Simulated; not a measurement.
Task: Name crystals whose computed values (DFT-PBEsol with PAW potentials) fall in these windows: B₀ by P(V) fit (GPa) 99 to 120; gap (eV) 5.5 to 8.0.

Result: 

```json
[
 {"crystal": "MgF2, Pa-3 (Mg on 4a, F on 8c)", "B₀ by P(V) fit (GPa)": "108", "gap (eV)": "6.82"}
]
```
Others may fit too.

Not the usual ambient phase: MgF2, Pa-3 (Mg on 4a, F on 8c). The cell was relaxed under the symmetry of its start.

Potentials: the later of the program's two PAW sets.
